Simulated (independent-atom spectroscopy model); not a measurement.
## X-ray reflectivity of MoSe₂ / GaP / Si

Calculated: specular X-ray reflectivity by Parratt recursion with Névot-Croce roughness and Henke factors; no beam divergence or background; θ is the grazing angle of incidence, not 2θ. Photon energy 8047.8 eV; layers from the top.

```tsv
layer	density (g/cm³)	thickness (nm)	roughness of its top (nm)
MoSe₂	6.65	16.3	0.79
GaP	4.05	17.6	0.25
Si	2.33	substrate	0.39
```

```
θ (°)  log₁₀ R
 0.08    -0.01
 0.11    -0.01
 0.14    -0.02
 0.17    -0.02
  0.2    -0.03
 0.23    -0.04
 0.26    -0.05
 0.29    -0.08
 0.32    -0.16
 0.35    -0.27
 0.38    -0.54
 0.41    -1.28
 0.44    -1.60
 0.47    -1.62
  0.5    -1.62
 0.53    -1.50
 0.56    -1.61
 0.59    -2.08
 0.62    -2.82
 0.65    -2.59
 0.68    -2.55
 0.71    -2.62
 0.74    -2.43
 0.77    -2.34
  0.8    -2.52
 0.83    -3.05
 0.86    -3.82
 0.89    -3.44
 0.92    -3.41
 0.95    -3.46
 0.98    -3.17
 1.01    -3.00
 1.04    -3.10
 1.07    -3.53
  1.1    -4.47
 1.13    -4.43
 1.16    -4.26
 1.19    -4.37
 1.22    -3.92
 1.25    -3.61
 1.28    -3.59
 1.31    -3.85
 1.34    -4.50
 1.37    -5.71
  1.4    -5.29
 1.43    -5.61
 1.46    -4.78
 1.49    -4.24
 1.52    -4.08
 1.55    -4.19
 1.58    -4.57
 1.61    -5.34
 1.64    -6.38
 1.67    -6.94
  1.7    -5.63
 1.73    -4.88
 1.76    -4.59
 1.79    -4.56
 1.82    -4.76
 1.85    -5.21
```

The reflectivity stays below one half from 0.38° on. Away from its ends the grid shows 10 minima deeper than 0.02 in log₁₀ R, and log₁₀ R is -5.2 at 1.85°.
